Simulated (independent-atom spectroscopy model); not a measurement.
Model calculation of the angle-resolved photoelectron peak ratio of a uniform film on a substrate, with effective attenuation lengths from TPP-2M inelastic mean free paths (nominal band gaps) corrected for elastic scattering by the single-scattering albedo, Dirac-Hartree-Slater cross sections, magic-angle geometry in the dipole approximation. Angles are from the surface normal. Film ZrN (6.68 g/cm³) on MgO (3.58 g/cm³), photon energy 9251.7 eV, peaks Zr 2s (film) and Mg 1s (substrate).

Attenuation lengths: 7.91 nm for the film peak in the film, 9.18 nm for the substrate peak in the film and 12.8 nm in the substrate.

Question: The model is R = R∞·[1 − exp(−d/(L_f cos θ))]/exp(−d/(L_s cos θ)), with L_f and L_s the lengths of the film and substrate peaks in the film, and R∞ = 2.045 the ratio of the two bulk signals. How thick is the film?

| emission angle (°) | film/substrate ratio |
| --- | --- |
| 0 | 0.631 |
| 10 | 0.642 |
| 20 | 0.676 |
| 30 | 0.741 |
| 40 | 0.852 |
| 45 | 0.934 |
| 50 | 1.04 |
| 55 | 1.19 |

Answer: d = 2.2 nm. At normal emission 1 − exp(−d/L_f) = 0.243 and exp(−d/L_s) = 0.787, which gives R ≈ 0.631.
